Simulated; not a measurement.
Relaxation of a generated cell, NiO built in the AFLOW prototype AB_tP2_123_a_d (L1_0, as in CuAu); 2 atoms in the cell, which starts as P4/mmm (No. 123), tP2; a = 2.504 Å, b = 2.504 Å, c = 3.281 Å, α = 90.00°, β = 90.00°, γ = 90.00°. Computed with PBE (plane waves to 420 eV, PAW, scalar-relativistic). Γ-centred k-mesh 9×9×7 on the run's cell (coarser than for final values), Fermi–Dirac smearing 0.05 eV. This is the first round of the run. Spin-polarised start, with parallel moments on Ni.

The optimiser's lines from the output (shortened; P is positive under compression):

```
relax step   1: F+E_penalty+E_count = -6403.95165710 eV  Δ(F+E_penalty+E_count) = +0.000e0 eV  max|allowed force component| = 5.749e-29 eV/Å  Δτ_max = 0.0000 Å  P = -14.374 GPa  Ω = 20.567 Å³  (14 SCF iters, dr2 threshold 1.00e-7 eV, accepted)
relax step   2: F+E_penalty+E_count = -6404.22483523 eV  Δ(F+E_penalty+E_count) = -2.732e-1 eV  max|allowed force component| = 2.544e-29 eV/Å  Δτ_max = 0.0000 Å  P = -11.983 GPa  Ω = 19.801 Å³  (10 SCF iters, dr2 threshold 2.00e-7 eV, accepted)
relax step   3: F+E_penalty+E_count = -6404.44979698 eV  Δ(F+E_penalty+E_count) = -2.250e-1 eV  max|allowed force component| = 3.701e-28 eV/Å  Δτ_max = 0.0000 Å  P = -7.342 GPa  Ω = 18.912 Å³  (8 SCF iters, dr2 threshold 2.00e-7 eV, accepted)
relax step   4: F+E_penalty+E_count = -6404.57838899 eV  Δ(F+E_penalty+E_count) = -1.286e-1 eV  max|allowed force component| = 9.861e-32 eV/Å  Δτ_max = 0.0000 Å  P = -13.641 GPa  Ω = 19.487 Å³  (9 SCF iters, dr2 threshold 2.00e-7 eV, accepted)
relax step   5: F+E_penalty+E_count = -6404.68024731 eV  Δ(F+E_penalty+E_count) = -1.019e-1 eV  max|allowed force component| = 0.000e0 eV/Å  Δτ_max = 0.0000 Å  P = +0.005 GPa  Ω = 17.843 Å³  (9 SCF iters, dr2 threshold 2.00e-7 eV, accepted)
relax step   6: F+E_penalty+E_count = -6404.68048654 eV  Δ(F+E_penalty+E_count) = -2.392e-4 eV  max|allowed force component| = 2.367e-30 eV/Å  Δτ_max = 0.0000 Å  P = -0.020 GPa  Ω = 17.843 Å³  (6 SCF iters, dr2 threshold 2.00e-7 eV, accepted)
relax step   7: F+E_penalty+E_count = -6404.68049254 eV  Δ(F+E_penalty+E_count) = -6.002e-6 eV  max|allowed force component| = 7.494e-29 eV/Å  Δτ_max = 0.0000 Å  P = +0.000 GPa  Ω = 17.841 Å³  (6 SCF iters, dr2 threshold 1.62e-9 eV, accepted)
relax step   8: F+E_penalty+E_count = -6404.68035942 eV  Δ(F+E_penalty+E_count) = +1.331e-4 eV  max|allowed force component| = 7.652e-29 eV/Å  Δτ_max = 0.0000 Å  P = +0.116 GPa  Ω = 17.841 Å³  stress off target by 3.27e-1 GPa  SCF on the basis re-selected at this cell (its energy is not comparable with the rows above)  (14 SCF iters)
relax step   9: F+E_penalty+E_count = -6404.68039243 eV  Δ(F+E_penalty+E_count) = -3.302e-5 eV  max|allowed force component| = 0.000e0 eV/Å  Δτ_max = 0.0000 Å  P = +0.004 GPa  Ω = 17.851 Å³  (6 SCF iters, dr2 threshold 2.00e-7 eV, accepted)
relax step  10: F+E_penalty+E_count = -6404.68043567 eV  Δ(F+E_penalty+E_count) = -4.324e-5 eV  max|allowed force component| = 0.000e0 eV/Å  Δτ_max = 0.0000 Å  P = +0.007 GPa  Ω = 17.851 Å³  stress off target by 1.75e-2 GPa  SCF on the basis re-selected at this cell (its energy is not comparable with the rows above)  (8 SCF iters)
```

From the first to the last row the energy changes by -0.36 eV/atom and the volume by -13.2 %. The last row is marked as not comparable with the walk above it, whose basis was carried along; it does compare with step 1, since both stand on a basis selected at the nominal cutoff for their own cell.

Later rounds, restarted from the end of this one on a renewed k-mesh, logged 7 more steps and released under 0.01 eV/atom more. The final structure after all rounds: Pm-3m (No. 221), cP2, CsCl type; a = 2.6132 Å, b = 2.6132 Å, c = 2.6132 Å, α = 90.00°, β = 90.00°, γ = 90.00°. Between re-selections the logged energies stand on a plane-wave basis carried along with the cell. Spin state reached: ferromagnetic (net 0.98 μB/atom), from parallel starting moments; other spin orders were not run from this start. Real NiO is an antiferromagnetic insulator. No Hubbard U is applied. A magnetic insulating state can be missed without it.

The run could not lose the symmetry of its start: the end is stationary, and may be a saddle point rather than a minimum.

All atoms sit on sites fixed by symmetry, so only the cell could relax.

The relaxed structure here is a generated cell of NiO: the first start was made by placing the elements on the sites of a structure type, and the end was not matched to a known phase here, so it may be hypothetical. Known forms of NiO include space group No. 225.
